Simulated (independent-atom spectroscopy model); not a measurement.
Model calculation of the refractive index n = 1 − δ + i β from Henke atomic scattering factors, independent atoms; the tables cover 30 eV to 30 keV.

The intended calculation: Sm₂Co₇B₃, density 8.918 g/cm³, photon energy 5414.7 eV.

Problem. This was typed. What does the program do?

```yaml
formula: Sm2Co7B3
density: -8.918   # g/cm3
photon_energy: 5414.7   # eV
```

Solution. It refuses the input: density must be positive. The density has a minus sign. The sound input gives δ = 5.215e-05 and β = 2.932e-06.
